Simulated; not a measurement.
## Computed properties of TiGeO

TiGeO:
```cif
data_Ge2O2Ti2
_chemical_formula_sum 'Ti2 Ge2 O2'
_space_group_name_H-M_alt 'P 1'
_space_group_IT_number 1
_cell_length_a 3.33325
_cell_length_b 3.33325
_cell_length_c 6.82450
_cell_angle_alpha 90.000
_cell_angle_beta 90.000
_cell_angle_gamma 90.000
loop_
_space_group_symop_operation_xyz
  'x, y, z'
loop_
_atom_site_label
_atom_site_type_symbol
_atom_site_fract_x
_atom_site_fract_y
_atom_site_fract_z
_atom_site_occupancy
Ti1 Ti 0.00000 0.50000 0.67844 1
Ti2 Ti 0.50000 0.00000 0.32156 1
Ge1 Ge 0.00000 0.00000 0.00000 1
Ge2 Ge 0.50000 0.50000 0.00000 1
O1 O 0.50000 0.00000 0.60521 1
O2 O 0.00000 0.50000 0.39479 1
```

Space group P4/nmm (No. 129); conventional cell a = 3.3332 Å, b = 3.3332 Å, c = 6.8245 Å, α = 90.00°, β = 90.00°, γ = 90.00°.

Method: the unnamed program at the r²SCAN level (PAW). Geometry: relaxed at this level of theory. Other levels are named where they apply.

Cell and energy:

- Volume per atom: 12.64 Å³
- Density: 5.98 g/cm³
- Formation energy from the elements (no fitted shifts): -1384 meV/atom

Electronic structure:

Electronic character: metallic (no gap)
Density of states at the Fermi level: 0.26 states/eV per atom (mean over ±0.08 eV)

Magnetism:

- Magnetic order: non-magnetic (starting moments vanished)

Mechanics:

- Bulk modulus (Birch–Murnaghan fit): 140 GPa
- Pressure derivative B′: 5.6

Charges:

- Bader charges: Ti +1.79, Ge -0.47, O -1.32 e

The start of the workflow was typed in or built on a structure type; neither database checked (COD, Materials Project) lists it. Whether it is the stable phase at ambient conditions was not checked. The r²SCAN relaxation kept the symmetry of its start; its stability against distortions is not shown here. The workflow began spin-polarised and lost its moments. The volume moved by -18 % from the start of the relaxation. The compound may be a true metal, but semilocal functionals without U, or a wrong spin order, can also close a gap. The references are the lowest solids computed at this level, not always the standard phases (solids in place of the gases). Spin–orbit coupling is left out wherever it is not named.

Potentials: the earlier of the program's two PAW sets. The files were generated under PBE; for other functionals the program regenerates the frozen cores, and for LDA and PBEsol the local potential too.
